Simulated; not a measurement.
TeO₂, first-principles data

TeO2:
```xyz
12
Lattice="4.4344 0.0000 0.0000 0.0000 4.8838 0.0000 0.0000 0.0000 8.7817" Properties=species:S:1:pos:R:3 pbc="T T T"
Te     1.6914     0.1580     5.2909
Te     0.5258     4.7258     0.9001
Te     3.9086     2.2839     3.4908
Te     2.7430     2.5999     7.8816
O      3.4319     0.6994     4.7409
O      3.2197     4.1844     0.3501
O      1.2147     1.7425     4.0408
O      1.0025     3.1413     8.4316
O      0.7569     3.6785     2.4157
O      1.4603     1.2053     6.8065
O      2.9741     3.6472     6.3660
O      3.6775     1.2366     1.9752
```

Space group P2_12_12_1 (No. 19); conventional cell a = 4.434 Å, b = 4.884 Å, c = 8.782 Å, α = 90.00°, β = 90.00°, γ = 90.00°.

Method: plane-wave PAW r²SCAN. Geometry: relaxed at this level of theory. Other levels are named where they apply.

Cell and energy:

```yaml
volume_per_atom: 15.85 Å³
density: 5.57 g/cm³
Formation energy from the elements (no fitted shifts): -1.03 eV/atom
```

Electronic structure:

```yaml
band_gap: 3.50 eV (indirect)
valence_band_maximum: on the Γ–X line, 23 % of the way from Γ (k = -0.115, 0.000, 0.000 in fractions of the reciprocal vectors)
conduction_band_minimum: off the standard path, at k = (0.365, 0.312, 0.000) in fractions of the reciprocal vectors
smallest_direct_gap_on_the_standard_path: 3.72 eV
electron_effective_mass: 0.48, 0.79, 0.93 mₑ (principal values)
hole_effective_mass: 2.8, 3.5, 5.1 mₑ (principal values)
HSE06 gap on the r²SCAN cell: 4.26 eV
Gap with spin–orbit coupling: 3.37 eV
```

Mechanics:

```yaml
Bulk modulus (Birch–Murnaghan fit): 26.7 GPa
Pressure derivative B′: 7.2
```

Charges:

```yaml
bader_charges: Te +2.45, O -1.22 e
```

The workflow started from a Materials Project entry (that database holds measured and hypothetical structures alike); the Crystallography Open Database files this formula in space group No. 19, but the cells were not matched. Whether it is the stable phase at ambient conditions was not checked. The cell was relaxed with r²SCAN under the symmetry of its start; its stability against distortions is not shown here. The references are the lowest solids computed at this level, not always the standard phases (solids in place of the gases). Scalar-relativistic: spin–orbit coupling is off unless named, which matters more the heavier the elements.

Potentials: the earlier of the program's two PAW sets. The files were generated under PBE; for other functionals the program regenerates the frozen cores, and for LDA and PBEsol the local potential too.
